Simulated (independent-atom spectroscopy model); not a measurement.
## LuMg₂Mn₃S₈: microprobe k-ratios

Material: LuMg₂Mn₃S₈, density 3.749 g/cm³ (from a DFT-relaxed cell). k-ratios are calculated against notional pure-element standards by Monte Carlo with 8000 tracks; absorption is included, secondary fluorescence is not, and H to Be give no line.

Beam 20 keV at normal incidence, take-off angle 40°.

```tsv
line	mass share (%)	k-ratio	k / mass fraction	escaping fraction	mean depth (nm)
Lu Lα	27.1	0.215	0.79	0.95	560
Mg Kα	7.5	0.0452	0.60	0.42	790
Mn Kα	25.6	0.238	0.93	0.93	640
S Kα	39.8	0.296	0.74	0.61	750
```

Run: 1.0 s of CPU time on 1 thread of Intel(R) Xeon(R) Processor @ 2.60GHz (shared host), peak memory 0.87 GiB. The time includes the standards where they had not yet been cached.
